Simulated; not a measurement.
### Question
LaBi (rock salt, Fm-3m) is relaxed with DFT-PBE with PAW potentials. What lattice parameters of the conventional cell result?

### Answer
a = 6.661 Å.

The workflow started from an entry of the Crystallography Open Database (COD). Its standing as an ambient phase is unchecked. Symmetry was held in the PBE relaxation; its stability against distortions is not shown here. Spin–orbit coupling is left out wherever it is not named.

Potentials: the later of the program's two PAW sets.
